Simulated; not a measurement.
Input and command of a calculation (plane waves; scalar-relativistic PAW potentials unless the input names others):

```yaml
crystal:
  lattice:
    - [6.2034517018, 0.0, 0.0]
    - [0.0, 6.2034517018, 0.0]
    - [0.0, 0.0, 6.2034517018]
  atoms:
    - { symbol: Sn, position: [0.0, 0.5, 0.25] }
    - { symbol: Sn, position: [0.0, 0.5, 0.75] }
    - { symbol: Sn, position: [0.25, 0.0, 0.5] }
    - { symbol: Sn, position: [0.75, 0.0, 0.5] }
    - { symbol: Sn, position: [0.5, 0.75, 0.0] }
    - { symbol: Sn, position: [0.5, 0.25, 0.0] }
    - { symbol: Bi, position: [0.0, 0.0, 0.0] }
    - { symbol: Bi, position: [0.5, 0.5, 0.5] }
kpoints:
  mp_grid: { grid: [6, 6, 6] }
hamiltonian:
  xc: r2scan
scf:
  occupations: { method: gaussian, width: 0.1 }
  mixing: { algorithm: broyden, beta: 0.2 }
output:
  forces: true
  eigenvalues: true
  stress: true
```

```bash
dft run input.yaml --threads 1 --pin off --max-ram 2560MiB --backend cpu --events-out ev --progress --plain --runs-dir out
```

Abridged log:
```
Basis set: ecut = 500 eV, 6031 PW (Γ), exchange–correlation on 192×192×192 points (64 copies of the dense FFT grid, shifted against one another)
Bands: 69, of which v1, the nominal top of the filled ones, is band 57 counted from 1 (56 counted from 0)
Symmetry: 48 space group operations
k-points: 20 of 216
SCF iter   1: F=—  HF=-61051.455053 eV  |F-HF|=—  |Δ(HF+E_count)|=         —  Δρ=3.82e-3  dr2=2.30e-2  dr2_τ=1.19e-3  ethr=1.77e-3  ⟨swp⟩=8.1  Hψ=5526  notcnv=0  defer=1
SCF iter   2: F=—  HF=-61051.478146 eV  |F-HF|=—  |Δ(HF+E_count)|=   2.31e-2  Δρ=3.04e-3  dr2=1.55e-2  dr2_τ=3.45e-4  ethr=2.02e-5  ⟨swp⟩=2.0  Hψ=1960  notcnv=0  defer=3  κ⁻¹=1.0e0(r=1)
SCF iter   3: F=—  HF=-61051.479471 eV  |F-HF|=—  |Δ(HF+E_count)|=   1.33e-3  Δρ=1.43e-3  dr2=4.31e-3  dr2_τ=1.05e-4  ethr=1.36e-5  ⟨swp⟩=3.0  Hψ=2455  notcnv=0  defer=3  κ⁻¹=2.2e-1(r=2)
SCF iter   4: F=—  HF=-61051.480694 eV  |F-HF|=—  |Δ(HF+E_count)|=   1.22e-3  Δρ=4.59e-4  dr2=7.22e-4  dr2_τ=4.98e-6  ethr=3.78e-6  ⟨swp⟩=2.0  Hψ=2250  notcnv=0  defer=3  κ⁻¹=3.1e-3(r=3)
SCF iter   5: F=—  HF=-61051.480795 eV  |F-HF|=—  |Δ(HF+E_count)|=   1.01e-4  Δρ=2.63e-4  dr2=2.15e-4  dr2_τ=1.49e-6  ethr=6.33e-7  ⟨swp⟩=3.0  Hψ=2457  notcnv=0  defer=3  κ⁻¹=1.3e-3(r=4)
SCF iter   6: F=—  HF=-61051.481049 eV  |F-HF|=—  |Δ(HF+E_count)|=   2.54e-4  Δρ=1.74e-4  dr2=5.32e-5  dr2_τ=2.85e-6  ethr=1.89e-7  ⟨swp⟩=2.0  Hψ=2233  notcnv=0  defer=3  κ⁻¹=2.1e-4(r=5)
SCF iter   7: F=—  HF=-61051.480973 eV  |F-HF|=—  |Δ(HF+E_count)|=   7.60e-5  Δρ=8.32e-5  dr2=1.04e-5  dr2_τ=6.55e-7  ethr=4.67e-8  ⟨swp⟩=2.0  Hψ=2226  notcnv=0  defer=3  κ⁻¹=8.8e-5(r=6)
SCF iter   8: F=—  HF=-61051.480983 eV  |F-HF|=—  |Δ(HF+E_count)|=   9.84e-6  Δρ=2.79e-5  dr2=1.58e-6  dr2_τ=3.81e-8  ethr=9.13e-9  ⟨swp⟩=2.0  Hψ=2234  notcnv=0  defer=3  κ⁻¹=2.5e-5(r=7)
SCF iter   9: F=—  HF=-61051.480985 eV  |F-HF|=—  |Δ(HF+E_count)|=   1.99e-6  Δρ=2.00e-5  dr2=7.43e-7  dr2_τ=2.88e-8  ethr=1.39e-9  ⟨swp⟩=2.0  Hψ=1681  notcnv=0  defer=3  κ⁻¹=1.2e-5(r=8)
SCF iter  10: F=—  HF=-61051.480986 eV  |F-HF|=—  |Δ(HF+E_count)|=   8.68e-7  Δρ=1.38e-5  dr2=3.60e-7  dr2_τ=1.19e-8  ethr=6.51e-10  ⟨swp⟩=2.0  Hψ=2226  notcnv=0  defer=3  κ⁻¹=7.2e-7(r=8)
SCF iter  11: F=-61051.480986 eV  HF=-61051.480986 eV  |F-HF|=6.87e-8  |Δ(HF+E_count)|=   4.88e-8  Δρ=3.89e-6  dr2=2.96e-8  dr2_τ=1.59e-9  ethr=8.77e-11  ⟨swp⟩=8.3  Hψ=6602  notcnv=0
SCF 1 converged in 11 iterations: F = -61051.480986 eV  dr2 = 2.96e-8
SCF converged after 11 iterations
Stability not checked: this state was not tested for a lower state beside it, because the mixer in use, unlike msr1, does not test its closes by its own steps (another_mixer; see scf.mixing.algorithm and scf.lower_state_search)
Free energy (F): -61051.480986 eV
Harris-Foulkes:  -61051.480986 eV  (|F-HF|=6.87e-8)
Internal energy: -61051.458987 eV  (E = F + TS)
E sigma→0 (E₀):  -61051.469987 eV
Entropy (-TS):   -0.021999 eV (-2.750 meV/atom)
Fermi energy:    10.278764 eV
--- Forces (eV/Å), atoms counted from 1 ---
  atom   1  Sn     0.00000000     0.00000000     0.00000000
  atom   2  Sn     0.00000000     0.00000000     0.00000000
  atom   3  Sn     0.00000000     0.00000000     0.00000000
  atom   4  Sn     0.00000000     0.00000000     0.00000000
  atom   5  Sn     0.00000000     0.00000000     0.00000000
  atom   6  Sn     0.00000000     0.00000000     0.00000000
  atom   7  Bi     0.00000000     0.00000000     0.00000000
  atom   8  Bi     0.00000000     0.00000000     0.00000000
--- Stress (GPa, compression-positive) ---
       -0.893863       0.000000       0.000000
        0.000000      -0.893863       0.000000
        0.000000       0.000000      -0.893863
  P = ⅓ Tr σ = -0.8939 GPa (-8.939 kbar)
```

Apart from outputs, empty bands and the relaxation, which only the reference makes, the input differs from a reference run on usual settings in hamiltonian.xc: "pbe" → "r2scan"; scf.mixing.algorithm: not typed → "broyden"; scf.mixing.beta: not typed → 0.2; basis.ecutwfc: 420 → not typed. The reference, at the same geometry, ended its own course with pressure -0.02 GPa, largest force 0.000 eV/Å, no gap on the mesh. This run converged in 11 SCF iterations with a total energy on another zero, pressure -0.89 GPa, largest force 0.000 eV/Å, no gap on the mesh.

It took 22 s on 1 thread of Intel(R) Xeon(R) 6975P-C (Granite Rapids) (shared host), peak memory 1.1 GiB.